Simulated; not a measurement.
A starting guess for BaN:

```yaml
crystal:
  lattice:
    - [0.00000, 3.05850, 3.05850]
    - [3.05850, 0.00000, 3.05850]
    - [3.05850, 3.05850, 0.00000]
  atoms:
    - { symbol: Ba, position: [0.00000, 0.00000, 0.00000] }
    - { symbol: N, position: [0.75000, 0.75000, 0.75000] }
```

Q: What pressure does DFT-r²SCAN with PAW potentials find here?

A: -1.4 GPa.

Q: Cell and atoms are relaxed under the start's symmetry. What changes?

A: The volume shrinks by 3.6 % and the energy changes by -5 meV/atom; space group F-43m. Structure at the end of this first relaxation, on a coarse k-mesh:
```yaml
crystal:
  lattice:
    - [0.00000, 3.02175, 3.02175]
    - [3.02175, 0.00000, 3.02175]
    - [3.02175, 3.02175, 0.00000]
  atoms:
    - { symbol: Ba, position: [0.00000, 0.00000, 0.00000] }
    - { symbol: N, position: [0.75000, 0.75000, 0.75000] }
```

The start of the workflow was typed in or built on a structure type; neither database checked (COD, Materials Project) lists it. Whether it is the stable phase at ambient conditions was not checked. The run was non-magnetic: no moments were set, though the odd electron count leaves a hole in the N 2p shell and a ferromagnetic state may lie lower, with another pressure and volume. Symmetry was held in the r²SCAN relaxation; whether a distortion lowers the energy is not shown. Its formation energy is positive at this level, so the cell may be metastable or incomplete. Scalar-relativistic: spin–orbit coupling is off unless named, which matters more the heavier the elements.

Potentials: the earlier of the program's two PAW sets. The files were generated under PBE; for other functionals the program regenerates the frozen cores, and for LDA and PBEsol the local potential too.
